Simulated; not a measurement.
Problem. MgBr2 (CdI2 type, P-3m1) is relaxed with plane-wave PAW PBE. What lattice parameters of the conventional cell result?

Solution. a = 3.883 Å, c = 7.272 Å.

Problem. Give the free coordinates with the occupied sites.

Solution. In one choice of origin and axes:

```tsv
atom	site	symmetry	x	y	z
Mg	1a	-3m.	0.0000	0.0000	0.0000
Br	2d	3m.	0.3333	0.6667	0.2072
```

Problem. Is it a metal or does it have a gap at this level?

Solution. A gap of 4.47 eV, direct.

The first step of the workflow began from a Materials Project structure, measured or hypothetical; the Crystallography Open Database files this formula in space group No. 164, but the cells were not matched. Whether it is the stable phase at ambient conditions was not checked. The PBE relaxation kept the symmetry of its start; its stability against distortions is not shown here. The volume lies over 15 % above that of the usual cell of this phase: another minimum, or an error of the functional. A crystal of weakly bound layers computed without a dispersion correction: the cell and the soft elastic constants depend strongly on that. Spin–orbit coupling is left out wherever it is not named.

Potentials: the later of the program's two PAW sets.
